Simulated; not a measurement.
GePd₂:
```
CELL_PARAMETERS angstrom
      6.79158     0.00000     0.00000
     -3.39579     5.88168     0.00000
      0.00000     0.00000     3.47238
ATOMIC_POSITIONS crystal
  Ge 0.66667 0.33333 0.00000
  Ge 0.33333 0.66667 0.00000
  Ge 0.00000 0.00000 0.50000
  Pd 0.60883 0.00000 0.50000
  Pd 0.39117 0.39117 0.50000
  Pd 0.00000 0.60883 0.50000
  Pd 0.00000 0.26965 0.00000
  Pd 0.26965 0.00000 0.00000
  Pd 0.73035 0.73035 0.00000
```

Relaxed with PBE. Special points in fractions of this cell's reciprocal vectors: Γ (0.000, 0.000, 0.000); M (0.500, 0.000, 0.000); K (0.333, 0.333, 0.000); A (0.000, 0.000, 0.500); L (0.500, 0.000, 0.500); H (0.333, 0.333, 0.500).

Q: List the band energies nearest the Fermi level at these points for PBE (plane waves, PAW).

A: In eV from the Fermi level; about four levels below and three above (degenerate sets whole), none deeper than 8.9 eV; points with the same levels are listed once.

```json
[
 {"k": "Γ", "below": "-1.45 -1.45 -1.36 -1.36", "above": "1.27 3.27 4.19 4.19"},
 {"k": "M", "below": "-1.34 -1.24 -0.73 -0.40", "above": "0.40 1.35 1.56"},
 {"k": "K", "below": "-1.24 -1.24 -1.18 -1.18 -0.84", "above": "1.28 1.58 1.58"},
 {"k": "A", "below": "-1.81 -1.81 -1.55 -0.77 -0.77", "above": "0.13 0.13 0.14"},
 {"k": "L", "below": "-1.42 -1.19 -1.17 -1.10", "above": "0.95 1.43 2.13"},
 {"k": "H", "below": "-1.31 -1.31 -1.25 -1.25", "above": "1.53 1.72 1.72"}
]
```

Space group P-62m. The workflow started from a Materials Project entry (that database holds measured and hypothetical structures alike); the Crystallography Open Database copy checked does not list it. Whether it is the stable phase at ambient conditions was not checked. The cell was relaxed with PBE under the symmetry of its start; its stability against distortions is not shown here. The run is not spin-polarised. Spin–orbit coupling is left out wherever it is not named.

Potentials: the later of the program's two PAW sets.
